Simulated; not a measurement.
HfS₂ (fluorite, Fm-3m) under volume change, the unnamed program at the HSE06 level (PAW), scaled uniformly. No gap is given at the smallest volume: that run passed through metallic states, and with its occupations held fixed its gap can't be trusted.

```json
[
 {"V (Å³/atom)": "18.186", "E − E(relaxed) (meV/atom)": "___", "P (GPa)": "___", "gap on the k-mesh (eV)": "not given"},
 {"V (Å³/atom)": "19.385", "E − E(relaxed) (meV/atom)": "7.1", "P (GPa)": "3.88", "gap on the k-mesh (eV)": "0.16"},
 {"V (Å³/atom)": "19.984", "E − E(relaxed) (meV/atom)": "0.0", "P (GPa)": "0.01", "gap on the k-mesh (eV)": "0.27"},
 {"V (Å³/atom)": "20.584", "E − E(relaxed) (meV/atom)": "6.3", "P (GPa)": "-3.31", "gap on the k-mesh (eV)": "0.36"},
 {"V (Å³/atom)": "21.183", "E − E(relaxed) (meV/atom)": "24.2", "P (GPa)": "-6.18", "gap on the k-mesh (eV)": "0.45"},
 {"V (Å³/atom)": "21.783", "E − E(relaxed) (meV/atom)": "___", "P (GPa)": "___", "gap on the k-mesh (eV)": "___"}
]
```

Question: Complete the blanks.

Answer: 
- 21.783, E − E(relaxed) (meV/atom): 52.0
- 21.783, P (GPa): -8.64
- 21.783, gap on the k-mesh (eV): 0.53
- 18.186, E − E(relaxed) (meV/atom): 69.7
- 18.186, P (GPa): 13.24

Question: What does a third-order Birch–Murnaghan fit give for V₀, B₀ and B′?

Answer: V₀ = 19.99 Å³/atom, B₀ = 118 GPa, B′ = 3.7.

A made-up cell: these elements were put on the sites of a structure type; neither database checked (COD, Materials Project) lists it. Its standing as an ambient phase is unchecked. The HSE06 relaxation kept the symmetry of its start; whether a distortion lowers the energy is not shown. No spin polarisation was allowed. Spin–orbit coupling is left out wherever it is not named.

Potentials: the later of the program's two PAW sets.
